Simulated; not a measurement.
N:
```cif
data_N4
_chemical_formula_sum 'N4'
_space_group_name_H-M_alt 'P42/mnm'
_space_group_IT_number 136
_space_group_name_Hall '-P 4n 2n'
_cell_length_a 4.08863
_cell_length_b 4.08863
_cell_length_c 5.33865
_cell_angle_alpha 90.000
_cell_angle_beta 90.000
_cell_angle_gamma 90.000
loop_
_atom_site_label
_atom_site_type_symbol
_atom_site_symmetry_multiplicity
_atom_site_Wyckoff_symbol
_atom_site_fract_x
_atom_site_fract_y
_atom_site_fract_z
_atom_site_occupancy
N1 N 4 f 0.09526 0.09526 0.00000 1
```

Relaxed at zero pressure with PBE+D3(BJ) (plane waves, PAW).

Question: The volume is raised by 6 % and shape and atoms relax at that volume. What pressure results, and how do the axes share the change?

Answer: -0.1 GPa; a 2.2 %, b 2.2 %, c 1.5 %; the energy rises by 1 meV/atom.

Question: The gap sampled on the k-mesh is 7.00 eV before. And after?

Answer: 7.11 eV.

Question: Give the new structure.

Answer: 
Space group P4₂/mnm (No. 136); a = 4.179 Å, b = 4.179 Å, c = 5.416 Å, α = 90.00°, β = 90.00°, γ = 90.00°

```tsv
atom	site	symmetry	x	y	z
N	4f	m.2m	0.0932	0.0932	0.0000
```

The phase is kept; no other phase was compared at this pressure.

Space group P4_2/mnm. The first step of the workflow began from a Materials Project structure, measured or hypothetical; the Crystallography Open Database copy checked does not list it. It is not the usual solid phase (space group No. 205). The cell was relaxed with PBE+D3(BJ) under the symmetry of its start; its stability against distortions is not shown here. The substance is a gas or liquid at ambient conditions.

Potentials: the later of the program's two PAW sets.
